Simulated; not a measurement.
YbGe2 (fluorite, space group No. 225) under volume change, PBE in a plane-wave PAW code, scaled uniformly.

```tsv
V (Å³/atom)	E − E(relaxed) (meV/atom)	P (GPa)
22.452	34.0	5.32
23.192	14.4	3.27
23.932	3.4	1.51
24.672	0.0	0.00
25.413	3.1	-1.29
26.153	11.6	-2.38
26.893	24.8	-3.32
```

Q: What does a third-order Birch–Murnaghan fit give for V₀, B₀ and B′?

A: V₀ = 24.67 Å³/atom, B₀ = 46.2 GPa, B′ = 4.2.

Space group Fm-3m (fluorite). A made-up cell: these elements were put on the sites of a structure type; neither database checked (COD, Materials Project) lists it. Its standing as an ambient phase is unchecked. Symmetry was held in the PBE relaxation; whether a distortion lowers the energy is not shown. The workflow began spin-polarised and lost its moments. The 4f shell is in the valence. No Hubbard U is applied. Spin–orbit coupling is left out wherever it is not named.

Potentials: the later of the program's two PAW sets.
